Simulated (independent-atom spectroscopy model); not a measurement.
# CrReO₄: X-ray fluorescence

Material: CrReO₄, density 8.177 g/cm³ (from a cell in the Crystallography Open Database). Calculated with the Sherman equation for a thick sample under monochromatic light: primary fluorescence only, ideal detector. Only a fixed set of main lines is modelled (Kα, Kβ; from Sc Lℓ, Lη, Lα, Lβ1-4,6,15, Lγ1-3; from Gd Mα and Mβ, which are rough), and Siegbahn partners within 80 eV are merged at their weighted mean. Lines under 1 keV or 0.3 % are left out.

Input settings:

```yaml
task: "xrf"
elements: ["Cr", "Re", "O"]
counts: [1, 1, 4]
density: 8.177   # g/cm^3
photon_energy: 8.048   # keV
incidence_angle: 60   # deg
take_off_angle: 40   # deg
```

Conditions: 8.048 keV photons, incidence 60°, take-off 40° from the surface.

| energy (keV) | assignment | relative intensity | depth (μm) |
| --- | --- | --- | --- |
| 1.837 | Re Mα1,2 | 3.4 | 0.60 |
| 1.901 | Re Mβ | 0.86 | 0.45 |
| 5.412 | Cr Kα1,2 | 100.0 | 1.8 |
| 5.947 | Cr Kβ1,3 | 15.2 | 2.2 |

The depth is the 1/e sampling depth of each line in this geometry.

Task: How do the shares of the listed intensity compare with the atomic fractions?

Result: Cr: 96.4 % of the intensity, 16.7 % of the atoms; Re: 3.6 % of the intensity, 16.7 % of the atoms. Excitation, fluorescence yield and absorption in the matrix differ from line to line. No peak is listed for O (not excited, outside the range or under the cut).
